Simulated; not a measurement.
K3AuO:
```
K3AuO
1.0
    5.22439     0.00000     0.00000
    0.00000     5.22439     0.00000
    0.00000     0.00000     5.22439
K Au O
3 1 1
Direct
  0.00000   0.50000   0.50000
  0.50000   0.00000   0.50000
  0.50000   0.50000   0.00000
  0.00000   0.00000   0.00000
  0.50000   0.50000   0.50000
```

Relaxed with r²SCAN.

Problem. Give the Bader charges and basin volumes of the independent atoms, r²SCAN in a plane-wave PAW code.

Solution. 

| atom | Bader charge (e) | Bader volume (Å³) |
|---|---|---|
| K1 | +0.78 | 22.6 |
| Au4 | -0.85 | 53.4 |
| O5 | -1.49 | 21.5 |

Space group Pm-3m (anti-perovskite). The workflow started from a Materials Project entry (that database holds measured and hypothetical structures alike); the Crystallography Open Database files this formula in space group No. 221, but the cells were not matched. Its standing as an ambient phase is unchecked. The cell was relaxed with r²SCAN under the symmetry of its start; whether a distortion lowers the energy is not shown. Spin–orbit coupling is left out wherever it is not named.

Potentials: the later of the program's two PAW sets.
